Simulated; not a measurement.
Polymorphs of Al, each relaxed with r²SCAN (plane waves, PAW):

A: diamond (Fd-3m), a = 6.0314 Å, b = 6.0314 Å, c = 6.0314 Å, α = 90.00°, β = 90.00°, γ = 90.00°

B: I4/mcm, 4 atoms per primitive cell, a = b = 8.136 Å, c = 2.719 Å, α = β = γ = 90.00°

C: P-3m1, a stack of close-packed layers with 11 atoms per cell, a = b = 2.8280 Å, c = 25.3360 Å, α = β = 90.00°, γ = 120.00°

D: bcc (W type) (Im-3m), a = 3.1884 Å, b = 3.1884 Å, c = 3.1884 Å, α = 90.00°, β = 90.00°, γ = 90.00°

E: simple cubic (Pm-3m), a = 2.708 Å, b = 2.708 Å, c = 2.708 Å, α = 90.00°, β = 90.00°, γ = 90.00°

F: Fd-3m, cubic Laves type (MgCu₂) with Al on all sites, 6 atoms per primitive cell, a = 7.378 Å, b = 7.378 Å, c = 7.378 Å, α = 90.00°, β = 90.00°, γ = 90.00°

Question: Rank these by energy per atom at 0 K (lowest first), as r²SCAN gives it.

Answer: C (+0 meV/atom), D (+108 meV/atom), F (+177 meV/atom), B (+243 meV/atom), E (+447 meV/atom), A (+810 meV/atom)

Constructed cells (a structure type filled with these elements, in neither database checked): B; E. Typed or built starts, not in the databases checked: A; C; F. Not the usual ambient phase: A; B; C; D; E; F. Unstable at this level: A; D; E. All cells were relaxed under the symmetry of their starts (and spin orders); stability against distortions was not tested throughout.

Energies hold the estimated change up to a 700 eV cutoff; steps of a few meV lie near the error of the meshes.

Potentials: the later of the program's two PAW sets.
